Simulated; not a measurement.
V3Si:
```cif
data_Si2V6
_chemical_formula_sum 'Si2 V6'
_space_group_name_H-M_alt 'P 1'
_space_group_IT_number 1
_cell_length_a 4.67751
_cell_length_b 4.67751
_cell_length_c 4.67751
_cell_angle_alpha 90.000
_cell_angle_beta 90.000
_cell_angle_gamma 90.000
loop_
_space_group_symop_operation_xyz
  'x, y, z'
loop_
_atom_site_label
_atom_site_type_symbol
_atom_site_fract_x
_atom_site_fract_y
_atom_site_fract_z
_atom_site_occupancy
Si1 Si 0.00000 0.00000 0.00000 1
Si2 Si 0.50000 0.50000 0.50000 1
V1 V 0.25000 0.00000 0.50000 1
V2 V 0.50000 0.75000 0.00000 1
V3 V 0.75000 0.00000 0.50000 1
V4 V 0.50000 0.25000 0.00000 1
V5 V 0.00000 0.50000 0.75000 1
V6 V 0.00000 0.50000 0.25000 1
```
Starting moments (μB, in the order of the atoms Si Si V V V V V V): 0.0 0.0 0.3 0.3 0.3 0.3 0.3 0.3.

This is the r²SCAN-relaxed structure.

**Question.** All from DFT-r²SCAN with PAW potentials, unless another level is named. Estimate the electronic character.

**Answer.** metallic (no gap).

**Question.** Give the density of states at the Fermi level.

**Answer.** 1.1 states/eV per atom (mean over ±0.08 eV).

**Question.** What about the formation energy from the elements (no fitted shifts)?

**Answer.** -0.51 eV/atom.

Space group Pm-3n (A15 (Cr3Si type)). The r²SCAN relaxation kept the symmetry of its start. The final state is ferromagnetic, the only order run, not a proven ground state. Other orbital occupations within this spin state were not tried. The references are the lowest solids computed at this level, not always the standard phases.

Potentials: the later of the program's two PAW sets.
